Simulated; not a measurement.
CaCd2P2:
```
CaCd2P2
1.0
    4.24693     0.00000     0.00000
   -2.12347     3.67795     0.00000
    0.00000     0.00000     6.92755
Ca Cd P
1 2 2
Cartesian
  0.00000   0.00000   0.00000
  0.00000   2.45197   4.42174
  2.12347   1.22598   2.50581
  2.12347   1.22598   5.27361
  0.00000   2.45197   1.65394
```

Relaxed with PBEsol. Special points in fractions of this cell's reciprocal vectors: Γ (0.000, 0.000, 0.000); M (0.500, 0.000, 0.000); K (0.333, 0.333, 0.000); A (0.000, 0.000, 0.500); L (0.500, 0.000, 0.500); H (0.333, 0.333, 0.500).

List the band energies nearest the valence-band maximum at these points for the unnamed program at the PBEsol level (PAW).

In eV from the valence-band maximum; about four levels below and three above (degenerate sets whole), none deeper than 8.9 eV; points with the same levels are listed once.

```csv
k,below,above
Γ,-1.30 -1.30 -0.11 0.00 0.00,0.88 1.11 2.41
M,-3.06 -2.27 -2.17 -1.36,1.16 2.55 2.90
K,-4.07 -2.42 -2.42 -2.01,2.53 2.91 2.91
A,-0.92 -0.92 -0.59 -0.59,1.09 1.82 2.73 2.73
L,-2.38 -2.36 -1.22 -1.01,1.42 1.97 2.00
H,-3.59 -2.76 -1.58 -1.58,2.16 2.16 3.54
```

Space group P-3m1. The first step of the workflow began from a Materials Project structure, measured or hypothetical; the Crystallography Open Database files this formula in space group No. 164, but the cells were not matched. Whether it is the stable phase at ambient conditions was not checked. The PBEsol relaxation kept the symmetry of its start; whether a distortion lowers the energy is not shown. Scalar-relativistic: spin–orbit coupling is off unless named, which matters more the heavier the elements.

Potentials: the later of the program's two PAW sets.
